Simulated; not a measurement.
Given:

EuAl2Ge2:
```
CELL_PARAMETERS angstrom
      4.21655     0.00000     0.00000
     -2.10828     3.65164     0.00000
      0.00000     0.00000     7.18710
ATOMIC_POSITIONS crystal
  Eu 0.00000 0.00000 0.00000
  Ge 0.33333 0.66667 0.26612
  Ge 0.66667 0.33333 0.73388
  Al 0.33333 0.66667 0.62913
  Al 0.66667 0.33333 0.37087
```
The run is spin-polarised, in the one order tried: ferromagnetic.

This is the r²SCAN-relaxed structure.

**Question.** All from r²SCAN in a plane-wave PAW code, unless another level is named. Estimate the Bader charges.

**Answer.** Eu +1.32, Ge -2.40, Al +1.74 e.

Space group P-3m1. The workflow started from an entry of the Crystallography Open Database (COD, 293 K). Whether it is the stable phase at ambient conditions was not checked. The r²SCAN relaxation kept the symmetry of its start; whether a distortion lowers the energy is not shown. Magnetic state: ferromagnetic, the only order run, not a proven ground state. The cell computed holds one magnetic atom, so no antiferromagnetic order was within reach. The 4f shell is in the valence, and the state reached may lie above the lowest one. Other orbital occupations within this spin state were not tried. No Hubbard U is applied. Scalar-relativistic: spin–orbit coupling is off unless named, which matters more the heavier the elements.

Potentials: the later of the program's two PAW sets.
